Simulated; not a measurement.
Starting cell, HgS (cinnabar type, space group P3_221):

```
CELL_PARAMETERS angstrom
      4.46674     0.00000     0.00000
     -2.23337     3.86831     0.00000
      0.00000     0.00000     9.75908
ATOMIC_POSITIONS crystal
  Hg 0.76948 0.00000 0.66667
  Hg 0.00000 0.76948 0.33333
  Hg 0.23052 0.23052 0.00000
  S  0.44666 0.00000 0.16667
  S  0.00000 0.44666 0.83333
  S  0.55334 0.55334 0.50000
```

In each cell atom 4 (S, nearest neighbour Hg at 2.373 Å; its periodic images, 4.5 Å or more away, move with it) moves by s·(1.000, 0.000, 0.000) (along Cartesian x), the rest being held.

These are PBE (plane waves to 420 eV, PAW, scalar-relativistic) values and carry that method's errors. k mesh 7×7×3 (Γ-centred), Fermi-Dirac smearing 0.05 eV. The energy includes the smearing's −TS. HgS was relaxed with its symmetry unable to fall. Spin-orbit coupling is left out, though Hg is heavy. The PAW data are the program's earlier set. The relaxed volume of HgS is well above the measured one; the method has no dispersion term. ΔE is measured from the undisplaced structure.

```tsv
s (Å)	ΔE (meV/cell)
-0.470	1177
-0.376	733
-0.282	398
-0.188	170
-0.094	40
0.000	0
0.094	36
0.188	135
0.282	283
0.376	467
0.470	674
```

### Question
What force constant k = d²E/ds² at s = 0 does the table give?

### Answer
8.7 eV/Å². It is the second difference of the nearest points, corrected with the next pair.

### Question
With k = 8.66 eV/Å² from the forces, is the well harmonic out to s = 0.470 Å?

### Answer
½ks² = 956 meV/cell against the computed 674 meV/cell, so the well is softer than harmonic there.

(A displaced cell: forces are minus the slopes of the energy, force constants its curvatures, and phonons follow from these.)
